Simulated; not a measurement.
A run. Input:

Input:
```yaml
crystal:
  lattice:
    - [4.0145850783, 0.0, 0.0]
    - [0.0, 4.0145850783, 0.0]
    - [0.0, 0.0, 4.0145850783]
  atoms:
    - { symbol: In, position: [0.0, 0.0, 0.0] }
    - { symbol: Pt, position: [0.0, 0.5, 0.5] }
    - { symbol: Pt, position: [0.5, 0.0, 0.5] }
    - { symbol: Pt, position: [0.5, 0.5, 0.0] }
kpoints:
  mp_grid: { grid: [10, 10, 10] }
hamiltonian:
  xc: r2scan
  pseudopotentials: { paw: { folder: ./paw }, kind: paw }
scf:
  occupations: { method: gaussian, width: 0.1 }
relax:
  f_tol: 0.01
  max_steps: 60
  cell: { stress_tol: 0.015 }
output: { eigenvalues: true }
```

Output (shortened):

```
Pseudopotential: In, paw, valence charge 13
Pseudopotential: Pt, paw, valence charge 18
Functional definition: r2SCAN
Crystal: 4 atoms, lattice volume = 64.703 Å³
Basis set: ecut = 500 eV, 1647 PW (Γ), exchange–correlation on 120×120×120 points (64 copies of the dense FFT grid, shifted against one another)
Bands: 41, of which v1, the nominal top of the filled ones, is band 34 counted from 1 (33 counted from 0)
Symmetry: 48 space group operations
Space group: Pm-3m (ITA 221), of the structure as read, at distance tolerance 4.0e-5 Å
k-points: 56 of 1000
SCF iter   1: F=—  HF=-43229.583808 eV  |F-HF|=—  |Δ(HF+E_count)|=         —  Δρ=8.92e-2  dr2=6.00e0  dr2_τ=3.18e-1  ethr=3.10e-3  ⟨swp⟩=5.8  Hψ=8035  notcnv=0  defer=8
preconditioner: auto → Kerker (q_TF=auto, 2.744 Å⁻¹)
SCF iter   2: F=—  HF=-43228.340052 eV  |F-HF|=—  |Δ(HF+E_count)|=    1.24e0  Δρ=3.26e-2  dr2=6.77e-1  dr2_τ=1.29e-1  ethr=3.10e-3  ⟨swp⟩=2.1  Hψ=3836  notcnv=0  defer=114
SCF iter   3: F=—  HF=-43228.367909 eV  |F-HF|=—  |Δ(HF+E_count)|=   2.79e-2  Δρ=1.02e-2  dr2=5.54e-2  dr2_τ=2.35e-3  ethr=1.01e-3  ⟨swp⟩=2.2  Hψ=3295  notcnv=0  defer=114
SCF iter   4: F=—  HF=-43228.378364 eV  |F-HF|=—  |Δ(HF+E_count)|=   1.05e-2  Δρ=2.15e-3  dr2=2.41e-3  dr2_τ=3.94e-4  ethr=8.26e-5  ⟨swp⟩=2.0  Hψ=3481  notcnv=0  defer=114
SCF iter   5: F=—  HF=-43228.378710 eV  |F-HF|=—  |Δ(HF+E_count)|=   3.46e-4  Δρ=6.39e-4  dr2=4.50e-4  dr2_τ=4.46e-5  ethr=3.59e-6  ⟨swp⟩=2.1  Hψ=3707  notcnv=0  defer=114
SCF iter   6: F=—  HF=-43228.378705 eV  |F-HF|=—  |Δ(HF+E_count)|=   5.30e-6  Δρ=2.99e-4  dr2=1.18e-4  dr2_τ=2.36e-6  ethr=6.72e-7  ⟨swp⟩=2.3  Hψ=3409  notcnv=0  defer=114
SCF iter   7: F=—  HF=-43228.378697 eV  |F-HF|=—  |Δ(HF+E_count)|=   7.45e-6  Δρ=7.08e-5  dr2=6.27e-6  dr2_τ=1.21e-7  ethr=1.76e-7  ⟨swp⟩=2.0  Hψ=3043  notcnv=0  defer=114
SCF iter   8: F=—  HF=-43228.378700 eV  |F-HF|=—  |Δ(HF+E_count)|=   2.31e-6  Δρ=1.76e-5  dr2=1.42e-7  dr2_τ=6.62e-9  ethr=9.36e-9  ⟨swp⟩=2.0  Hψ=3201  notcnv=0  defer=114
SCF iter   9: F=-43228.378700 eV  HF=-43228.378700 eV  |F-HF|=2.75e-9  |Δ(HF+E_count)|=   2.68e-7  Δρ=3.10e-6  dr2=6.66e-9  dr2_τ=3.47e-10  ethr=1.49e-10  ⟨swp⟩=9.7  Hψ=9729  notcnv=0
SCF 1 converged in 9 iterations: F = -43228.378700 eV  dr2 = 6.66e-9
relax step   1: F+E_penalty+E_count = -43228.37869999 eV  Δ(F+E_penalty+E_count) = +0.000e0 eV  max|allowed force component| = 0.0 eV/Å  Δτ_max = 0.0000 Å  P = -0.046 GPa  Ω = 64.703 Å³  (9 SCF iters, dr2 threshold 1.00e-7 eV, accepted)
Crystal: 4 atoms, lattice volume = 64.658 Å³
iter 1 solved again at ethr=1.49e-8 eV; its pass at ethr=3.10e-3 eV (dr2=9.96e-6 eV) is discarded
SCF iter   1: F=—  HF=-43228.378649 eV  |F-HF|=—  |Δ(HF+E_count)|=         —  Δρ=1.08e-4  dr2=1.05e-5  dr2_τ=4.07e-5  ethr=1.49e-8  ⟨swp⟩=2.0  Hψ=9311  notcnv=0
preconditioner: auto → Kerker (q_TF=auto, 2.745 Å⁻¹)
SCF iter   2: F=—  HF=-43228.378709 eV  |F-HF|=—  |Δ(HF+E_count)|=   6.02e-5  Δρ=3.49e-5  dr2=5.00e-7  dr2_τ=6.93e-7  ethr=1.49e-8  ⟨swp⟩=2.0  Hψ=3711  notcnv=0
SCF iter   3: F=—  HF=-43228.378708 eV  |F-HF|=—  |Δ(HF+E_count)|=   1.58e-6  Δρ=1.84e-5  dr2=1.52e-7  dr2_τ=1.54e-8  ethr=7.46e-10  ⟨swp⟩=2.5  Hψ=3348  notcnv=0
SCF iter   4: F=—  HF=-43228.378708 eV  |F-HF|=—  |Δ(HF+E_count)|=   2.04e-8  Δρ=6.19e-6  dr2=4.23e-8  dr2_τ=2.91e-9  ethr=2.26e-10  ⟨swp⟩=2.3  Hψ=3935  notcnv=0
SCF iter   5: F=-43228.378708 eV  HF=-43228.378708 eV  |F-HF|=1.43e-9  |Δ(HF+E_count)|=   8.56e-9  Δρ=1.23e-6  dr2=2.15e-9  dr2_τ=6.83e-11  ethr=7.96e-12  ⟨swp⟩=2.9  Hψ=8095  notcnv=0
SCF 2 converged in 5 iterations: F = -43228.378708 eV  dr2 = 2.15e-9
relax step   2: F+E_penalty+E_count = -43228.37870793 eV  Δ(F+E_penalty+E_count) = -7.946e-6 eV  max|allowed force component| = 0.0 eV/Å  Δτ_max = 0.0000 Å  P = +0.104 GPa  Ω = 64.658 Å³  energy of the carried Pulay correction = +1.588e-5 eV  (5 SCF iters, …
Crystal: 4 atoms, lattice volume = 64.689 Å³
iter 1 solved again at ethr=6.71e-9 eV; its pass at ethr=3.10e-3 eV (dr2=4.50e-6 eV) is discarded
SCF iter   1: F=—  HF=-43228.378682 eV  |F-HF|=—  |Δ(HF+E_count)|=         —  Δρ=7.39e-5  dr2=4.78e-6  dr2_τ=1.95e-5  ethr=6.71e-9  ⟨swp⟩=2.0  Hψ=9353  notcnv=0
preconditioner: auto → Kerker (q_TF=auto, 2.744 Å⁻¹)
SCF iter   2: F=—  HF=-43228.378707 eV  |F-HF|=—  |Δ(HF+E_count)|=   2.50e-5  Δρ=2.43e-5  dr2=2.35e-7  dr2_τ=3.29e-7  ethr=6.71e-9  ⟨swp⟩=2.0  Hψ=3731  notcnv=0
SCF iter   3: F=—  HF=-43228.378707 eV  |F-HF|=—  |Δ(HF+E_count)|=   4.38e-8  Δρ=1.27e-5  dr2=6.06e-8  dr2_τ=7.54e-9  ethr=3.50e-10  ⟨swp⟩=2.5  Hψ=3350  notcnv=0
SCF iter   4: F=—  HF=-43228.378707 eV  |F-HF|=—  |Δ(HF+E_count)|=   1.60e-8  Δρ=4.25e-6  dr2=1.83e-8  dr2_τ=1.35e-9  ethr=9.05e-11  ⟨swp⟩=2.0  Hψ=3902  notcnv=0
SCF iter   5: F=—  HF=-43228.378707 eV  |F-HF|=—  |Δ(HF+E_count)|=   3.70e-9  Δρ=1.03e-6  dr2=1.37e-9  dr2_τ=4.70e-11  ethr=2.73e-11  ⟨swp⟩=2.2  Hψ=2989  notcnv=0
SCF iter   6: F=—  HF=-43228.378707 eV  |F-HF|=—  |Δ(HF+E_count)|=  2.91e-10  Δρ=1.86e-7  dr2=2.88e-11  dr2_τ=9.40e-13  ethr=2.04e-12  ⟨swp⟩=2.0  Hψ=3004  notcnv=0
SCF iter   7: F=—  HF=-43228.378707 eV  |F-HF|=—  |Δ(HF+E_count)|=    0.00e0  Δρ=1.11e-7  dr2=8.17e-12  dr2_τ=5.85e-13  ethr=1.00e-12  ⟨swp⟩=5.0  Hψ=9001  notcnv=0
SCF iter   8: F=-43228.378707 eV  HF=-43228.378707 eV  |F-HF|=1.46e-11  |Δ(HF+E_count)|=  2.18e-11  Δρ=6.12e-8  dr2=3.02e-12  dr2_τ=1.85e-13  ethr=1.00e-12  ⟨swp⟩=4.7  Hψ=8164  notcnv=0
SCF 3 converged in 8 iterations: F = -43228.378707 eV  dr2 = 3.02e-12
relax step   3: F+E_penalty+E_count = -43228.37870686 eV  Δ(F+E_penalty+E_count) = -6.870e-6 eV  max|allowed force component| = 0.0 eV/Å  Δτ_max = 0.0000 Å  P =  0.000 GPa  Ω = 64.689 Å³  energy of the carried Pulay correction = +4.896e-6 eV  (8 SCF iters, accepted)
Crystal: 4 atoms, lattice volume = 64.689 Å³
iter 1 solved again at ethr=3.08e-8 eV; its pass at ethr=3.10e-3 eV (dr2=2.07e-5 eV) is discarded
SCF iter   1: F=—  HF=-43228.378702 eV  |F-HF|=—  |Δ(HF+E_count)|=         —  Δρ=1.12e-6  dr2=1.51e-10  dr2_τ=8.53e-10  ethr=3.08e-8  ⟨swp⟩=3.8  Hψ=14529  notcnv=0
preconditioner: auto → Kerker (q_TF=auto, 2.744 Å⁻¹)
SCF iter   2: F=—  HF=-43228.378697 eV  |F-HF|=—  |Δ(HF+E_count)|=   4.49e-6  Δρ=4.68e-7  dr2=3.24e-11  dr2_τ=3.48e-11  ethr=1.00e-12  ⟨swp⟩=3.2  Hψ=5569  notcnv=0
SCF iter   3: F=—  HF=-43228.378697 eV  |F-HF|=—  |Δ(HF+E_count)|=  6.55e-11  Δρ=2.35e-7  dr2=4.10e-12  dr2_τ=5.83e-12  ethr=1.00e-12  ⟨swp⟩=1.0  Hψ=2296  notcnv=0
SCF iter   4: F=-43228.378697 eV  HF=-43228.378697 eV  |F-HF|=7.28e-12  |Δ(HF+E_count)|=  2.91e-11  Δρ=4.74e-8  dr2=6.09e-13  dr2_τ=6.98e-13  ethr=1.00e-12  ⟨swp⟩=6.2  Hψ=9511  notcnv=0
SCF 4 converged in 4 iterations: F = -43228.378697 eV  dr2 = 6.09e-13
relax step   4: F+E_penalty+E_count = -43228.37869731 eV  Δ(F+E_penalty+E_count) = +9.551e-6 eV  max|allowed force component| = 0.0 eV/Å  Δτ_max = 0.0000 Å  P =  0.000 GPa  Ω = 64.689 Å³  stress off target by 1.23e-4 GPa  SCF on the basis re-selected at this …
basis re-selected at this cell: Δ(F+E_penalty+E_count) = +9.551e-6 eV, ΔP =  0.000 GPa vs the last step
the relaxation is at rest under the 48 symmetry operations that the run kept from its start: a minimum is not shown …
SCF converged after 4 iterations
Stability not checked: this state was not tested for a lower state beside it, because too few of the mixer's solves of this state at the end of the SCF gave a …
Free energy (F): -43228.378697 eV
Harris-Foulkes:  -43228.378697 eV  (|F-HF|=7.28e-12)
Internal energy: -43228.365485 eV  (E = F + TS)
E sigma→0 (E₀):  -43228.372091 eV
Entropy (-TS):   -0.013212 eV (-3.303 meV/atom)
Fermi energy:    20.260194 eV
--- Per-component energies (eV) ---
  E_band       = -477.012095
  E_kinetic    = 2015.862007
  E_local      = -5424.030096  (includes V_loc(G=0)·N_el)
  E_nonlocal   = 944.466516
  E_hartree    = 2100.497428
  E_xc         = -793.719759
  E_vxc        = -996.815843  (∫ρ·V_xc dr)
  E_paw        = -32767.463569  (= ΣΔE_a)
  E_vpaw       = -1283.871138  (= ΣTr[D̂ρ^β])
  E_aug_tail   = 0.002116  (compensation charges beyond the density's cutoff)
  E_vtau       = 66.379430  (kinetic-family band-sum trace: ∫τ·v_τ [+ j·A + Jᵃ·Aᵃ] dr)
  E_ewald      = -9304.250826
  E_core_change = 0.270699  (= ΣΔE_core)
  E_smearing   = -0.013212  (= −TS)
  E_closure    =  0.000000  (closes the sum)
  Σ components = -43228.378697   (vs F -43228.378697, Δ=0.00e0)
  [band-id]    e_kinetic+e_local+e_nonlocal+2·e_hartree+e_vxc+e_vpaw+e_augmentation_tail+e_vtau = -477.012152   (vs E_band -477.012095, Δ=-5.73e-5)
--- Forces (eV/Å), atoms counted from 1 ---
  atom   1  In     0.00000000     0.00000000     0.00000000
  atom   2  Pt     0.00000000     0.00000000     0.00000000
  atom   3  Pt     0.00000000     0.00000000     0.00000000
  atom   4  Pt     0.00000000     0.00000000     0.00000000
  max |Σ_I F_I| component: 0.0 eV/Å
--- Stress (GPa, compression-positive) ---
       -0.000123       0.000000       0.000000
        0.000000      -0.000123       0.000000
        0.000000       0.000000      -0.000123
  P = ⅓ Tr σ = -0.0001 GPa (-0.001 kbar)
--- Band table (eV; the first three rows and the last of 56) ---
  k-point 0: bands = ["-79.9756", "-79.9485", "-79.9485", "-33.6673", "-33.6673", "-33.6673", "-33.4993", "-33.4993", "-33.4993", "-33.3983", "-33.3983", "-33.3983", "5.2979", "5.2979", "5.3527", "5.3527", "5.3527", "9.5627", "13.5536", "15.0002", "15.0002", …
  k-point 1: bands = ["-79.9750", "-79.9491", "-79.9485", "-33.6636", "-33.6636", "-33.6611", "-33.5003", "-33.5003", "-33.4995", "-33.4053", "-33.4011", "-33.4011", "5.3040", "5.3106", "5.3542", "5.3584", "5.3584", "9.6869", "13.6314", "15.0207", "15.0456", …
  k-point 2: bands = ["-79.9733", "-79.9508", "-79.9485", "-33.6533", "-33.6533", "-33.6430", "-33.5035", "-33.5035", "-33.5002", "-33.4253", "-33.4086", "-33.4086", "5.3201", "5.3439", "5.3582", "5.3735", "5.3735", "10.0551", "13.8379", "14.8860", "15.0768", …
  k-point 55: bands = ["-79.9575", "-79.9575", "-79.9575", "-33.7543", "-33.6362", "-33.6362", "-33.6362", "-33.4161", "-33.4161", "-33.4057", "-33.4057", "-33.4057", "5.2954", "5.2954", "5.2954", "5.4858", "5.4858", "12.3168", "14.3624", "14.3624", …
--- Relaxed structure (3 steps of the walk, 2 accepted, 1 SCFs on fresh bases) ---
  F+E_penalty+E_count = -43228.37869731 eV   max|allowed force component| = 0.0 eV/Å   (the final SCF, on the basis selected at the relaxed cell)
  cell:  # Å, volume = 64.6890 Å³
    - [4.014302539342028, 0.0, 0.0]
    - [0.0, 4.014302539342028, 0.0]
    - [0.0, 0.0, 4.014302539342028]
  atoms:
    - { symbol: In, position: [-2.013411228177637e-46, -4.5023374670733015e-48, -7.271914142402302e-48] }
    - { symbol: Pt, position: [9.13537614085962e-47, 0.5, 0.5] }
    - { symbol: Pt, position: [0.5, -8.820123543304246e-48, 0.5] }
    - { symbol: Pt, position: [0.5, 0.5, 1.817480002862693e-48] }
```

Cost: about 70 core-seconds (a rough figure) on shared cores.

The first step of the workflow began from a Materials Project structure, measured or hypothetical; the Crystallography Open Database files this formula in space group No. 221, but the cells were not matched. Whether it is the stable phase at ambient conditions was not checked. The r²SCAN relaxation kept the symmetry of its start; its stability against distortions is not shown here. No spin polarisation was allowed. Scalar-relativistic: spin–orbit coupling is off unless named, which matters more the heavier the elements.

Potentials: the earlier of the program's two PAW sets. The files were generated under PBE; for other functionals the program regenerates the frozen cores, and for LDA and PBEsol the local potential too.

The program is a plane-wave DFT code.
